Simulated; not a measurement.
SnI₂ built on the fluorite prototype, relaxed with r2SCAN, was run under altered settings. All numbers are computed, without spin polarisation but where a row says otherwise.

```yaml
crystal:
  lattice:
    - [0.00000, 3.91440, 3.91440]
    - [3.91440, 0.00000, 3.91440]
    - [3.91440, 3.91440, 0.00000]
  atoms:
    - { symbol: Sn, position: [0.00000, 0.00000, 0.00000] }
    - { symbol: I, position: [0.25000, 0.25000, 0.25000] }
    - { symbol: I, position: [0.75000, 0.75000, 0.75000] }
```

The base run's other keys:
```yaml
kpoints:
  mp_grid: { grid: [4, 4, 4] }
hamiltonian:
  xc: hse06
scf:
  occupations: { method: fixed }
  n_extra_bands: 4
```

It takes 13 iterations with 2397 plane waves at 420 eV and 8 k points, and leaves a mean stress of -0.24 GPa. The gap over this mesh is 2.135 eV. It ran on 4 threads of Arm Neoverse N1, with other jobs on the host.

Outcomes, with energy and stress as changes against the base:
```csv
setting,outcome,ΔF (meV/atom),Δ mean stress (GPa),gap on the mesh (eV),iterations,wall time
"PBE hybrid, exx coeff 0.1, omega 0.1 1/Å",converged,–,+0.3,1.822,12,27 s
"PBE hybrid, exx coeff 0.15, omega 0.5 1/Å",converged,–,+0.4,1.627,11,28 s
"PBE hybrid, exx coeff 0.2, omega 0.2078 1/Å",converged,–,+0.1,1.990,13,28 s
"PBE hybrid, exx coeff 0.75, omega 0.1 1/Å",converged,–,-1.0,4.659,19,36 s
"kpoints.mp_grid.shift: [0.5, 0.5, 0.5]","converged, warned",-1.2,0.0,2.557,13,38 s
```
A dash marks a value that wasn't obtained or can't be compared. Stress is positive in compression. The base took 28 s.

- PBE hybrid, exx coeff 0.1, omega 0.1 1/Å. That is 10 % exact exchange, screened with ω = 0.1 1/Å, against HSE06's 25 % screened at 0.208 1/Å. The mean stress moves by +0.3 GPa and the gap on the mesh by -0.313 eV (to 1.822). Totals of different functionals aren't comparable. The program warns that on this mesh the truncation of the exchange isn't bounded, so part of the change can be an error of the mesh.
- PBE hybrid, exx coeff 0.15, omega 0.5 1/Å. That is 15 % exact exchange, screened with ω = 0.5 1/Å, against HSE06's 25 % screened at 0.208 1/Å. The mean stress moves by +0.4 GPa and the gap on the mesh by -0.508 eV (to 1.627). Totals of different functionals aren't comparable.
- PBE hybrid, exx coeff 0.75, omega 0.1 1/Å. That is 75 % exact exchange, screened with ω = 0.1 1/Å, against HSE06's 25 % screened at 0.208 1/Å. The mean stress moves by -1.0 GPa and the gap on the mesh by +2.525 eV (to 4.659). Totals of different functionals aren't comparable. The program warns that on this mesh the truncation of the exchange isn't bounded, so part of the change can be an error of the mesh.
- kpoints.mp_grid.shift: [0.5, 0.5, 0.5]. The free energy moves by -1.2 meV an atom, the mean stress by 0.0 GPa and the gap on the mesh by +0.422 eV (to 2.557). The mesh breaks the crystal's symmetry, so the stress, and any force that symmetry no longer fixes, lose it too. The gap changes mostly because other points are sampled; a mesh that misses a band edge overestimates it. Warned: symmetry narrowed by mesh.

No spin-orbit coupling is included; it can move band edges with weight on the heavy atoms by tenths of an eV.

The program warns that its thresholds are loose for a hybrid's stress.

The meshes of the hybrids are coarse, so their gaps aren't converged to the digits shown.
